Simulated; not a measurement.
An input for a plane-wave PAW code:

```yaml
crystal:
  lattice:
    - [1.8035799283, 1.0412973571, 6.7988358287]
    - [-1.8035799283, 1.0412973571, 6.7988358287]
    - [0.0, -2.0825947142, 6.7988358286]
  atoms:
    - { symbol: Cs, position: [0.5, 0.5, 0.5] }
    - { symbol: Cm, position: [0.0, 0.0, 0.0], spin: 6.94 }
    - { symbol: O, position: [0.2766522147, 0.2766522147, 0.2766522147] }
    - { symbol: O, position: [0.7233477853, 0.7233477853, 0.7233477853] }
basis:
  ecutwfc: 420
  ecutrho_ratio: 4
kpoints:
  mp_grid: { grid: [10, 10, 10] }
  band_path:
    path:
      - [[0.0, 0.0, 0.0], [0.5, 0.5, 0.5], [0.81769505, 0.18230495, 0.5]]
      - [[0.5, -0.18230495, 0.18230495], [0.5, 0.0, 0.0], [0.0, 0.0, 0.0], [0.34115248, -0.34115248, 0.0]]
      - [[0.65884752, 0.0, 0.34115248], [0.5, 0.0, 0.5], [0.0, 0.0, 0.0]]
    npoints: 14
hamiltonian:
  xc: pbesol
scf:
  occupations: { method: gaussian, width: 0.05 }
  lower_state_search: "off"
output:
  forces: true
  stress: true
  eigenvalues: true
  populations: true
  hubbard: { sites: [{ species: Cm, l: f }] }
  dos: { projected: true, de: 0.02, nscf_kmesh: { grid: [15, 15, 15] } }
  bader: false
magnetization:
  spin_polarized: true
checkpoint:
  read: start.run
```

The folder start.run holds the converged state of an earlier run on the same cell; the run starts from that state's density and uses only the symmetry operations that the state has.

This is a trial structure made by placing the elements on a prototype's sites, so it needn't be the stable form.

Q: What will the run give?

A: Pressure 0.0 GPa, gap on the mesh 0.71 eV, site spin moments Cm 6.31 μB (PBEsol, scalar-relativistic).

What the program printed, in part:

```
Pseudopotentials: kind: paw
Pseudopotential: Cs, paw, valence charge 9, recommended cutoff 420 eV (normal), Cs.paw
Pseudopotential: Cm, paw, valence charge 18, recommended cutoff 420 eV (normal), Cm.paw
Pseudopotential: O, paw, valence charge 6, recommended cutoff 420 eV (normal), O.paw
Crystal: 4 atoms, lattice volume = 76.612 Å³
Basis set: ecut = 420 eV, 1469 PW (Γ), FFT grids on a1−a3, a2−a3, a3, exchange–correlation on 50×50×96 points (8 copies of the dense FFT grid, shifted against one another)
Bands: 28, of which v1, the nominal top of the filled ones, is band 20 counted from 1 (19 counted from 0)
Symmetry: 12 space group operations
Space group: R-3m (ITA 166), of the structure as read, at distance tolerance 4.2e-5 Å
Magnetic group: BNS 166.97 (UNI 1327), of the structure as read, at distance tolerance 4.2e-5 Å
k-points: 116 of 1000
Initial density: read from a saved state, or passed on in memory by an earlier SCF of this step, an earlier step, the calling program or the single point that the run made first
Starting moments: Σ|m| = 6.94 μB on 1 of 4 sites; this step starts from the density that it was given
Initial wavefunctions: pseudopotential atomic-orbital guess
Functional: x = pbesol(κ = 0.804, μ = 0.12346), c = pbesol(β = 0.046)
iter 1 solved again at ethr=6.73e-7 eV; its pass at ethr=3.10e-3 eV (dr2=2.63e-4 eV) is discarded
```

```
SCF iter   1: F=—  HF=-22706.059065 eV  |F-HF|=—  |Δ(HF+E_count)|=         —  Δρ=1.15e-6 (↑1.15e-6 ↓7.29e-7)  dr2=1.09e-9  dr2_m=1.22e-10  M=7.000 μB ∫|m|=7.001 μB
SCF iter   2: F=—  HF=-22706.059066 eV  |F-HF|=—  |Δ(HF+E_count)|=   9.89e-8  Δρ=1.68e-7 (↑1.68e-7 ↓9.97e-8)  dr2=3.91e-11  dr2_m=2.49e-12  M=7.000 μB ∫|m|=7.001 μB
SCF iter   3: F=-22706.059066 eV  HF=-22706.059066 eV  |F-HF|=3.64e-12  |Δ(HF+E_count)|=  7.28e-12  Δρ=9.86e-8 (↑9.86e-8 ↓6.74e-8)  dr2=1.40e-11  dr2_m=8.99e-13  M=7.000 μB ∫|m|=7.001 μB
```

```
SCF 1 converged in 3 iterations: F = -22706.059066 eV  dr2 = 1.40e-11
NSCF: frozen V_eff on 101 k-points
NSCF: frozen V_eff on 344 k-points
SCF converged after 3 iterations
Magnetization: 7.0000 μB (23.0000 up, 16.0000 down)
Absolute magnetization: 7.0012 μB (∫|ρ↑−ρ↓|, with the PAW one-centre terms)
Per-site moments (μB) at R_I (Å): [(0.01232, 1.26266), (6.30781, 0.98256), (0.02559, 0.98256), (0.02559, 0.98256)]
Free energy (F): -22706.059066 eV
E sigma→0 (E₀):  -22706.059066 eV
Fermi energy:    11.978665 eV
--- Per-component energies (eV) ---
  E_band       = 26.081039
  E_kinetic    = 851.997047
  E_local      = -3408.448829  (includes V_loc(G=0)·N_el)
  E_nonlocal   = 913.066451
  E_hartree    = 1375.999901
  E_xc         = -496.456704
  E_vxc        = -509.225387  (∫ρ·V_xc dr)
  E_paw        = -18994.912485  (= ΣΔE_a)
  E_vpaw       = -573.313028  (= ΣTr[D̂ρ^β])
  E_aug_tail   = 0.004819  (compensation charges beyond the density's cutoff)
  E_ewald      = -2947.775640
  E_core_change = 0.466374  (= ΣΔE_core)
  E_smearing   =  0.000000  (= −TS)
--- Forces (eV/Å), atoms counted from 1 ---
  atom   1  Cs     0.00000000     0.00000000     0.00000000
  atom   2  Cm     0.00000000     0.00000000     0.00000000
  atom   3  O      0.00000000     0.00000000    -0.00023502
  atom   4  O      0.00000000     0.00000000     0.00023502
--- Stress (GPa, compression-positive) ---
        0.010599       0.000000       0.000000
        0.000000       0.010599       0.000000
        0.000000       0.000000       0.017092
  P = ⅓ Tr σ = 0.0128 GPa (0.128 kbar)
--- Löwdin populations: 4 sites ---
  site symbol       q [e]    m [muB]
     0     Cs      8.0672     0.0083
     1     Cm     17.3153     6.8926
     2      O      6.6960     0.0323
     3      O      6.6960     0.0323
--- Occupation matrices: 1 shell (Löwdin-built; ε = 2.00e-2, provisional) ---
  Cm1 f_5F up     Tr n = 6.9543  λ = 0.990 0.990 0.991 0.993 0.995 0.998 0.998
  Cm1 f_5F dn     Tr n = 0.2348  λ = 0.002 0.020 0.020 0.025 0.047 0.047 0.074
```

Absolute energies hang on the potentials; compare differences alone.

Semilocal functionals without a U place occupied f levels too high and empty ones too low, so gaps that touch them come out too small. For elements this heavy, spin–orbit coupling would shift levels and gaps; it isn't included here. The run wasn't fully tested for a lower electronic state. Site moments are of spin, integrated over atomic spheres. No antiparallel order was tried.

Cost: a run of the calculation behind this (4 atoms in its input, 3 SCF iterations) took 26 s of wall time on 4 threads of Intel Xeon Platinum 8488C (Sapphire Rapids), with a peak memory of 1.3 GiB. Launch command: `dft run input.yaml --threads 4 --pin off --max-ram 4096MiB --backend cpu --events-out ev --progress --plain --runs-dir out`. The host was shared, and the program was a development build.
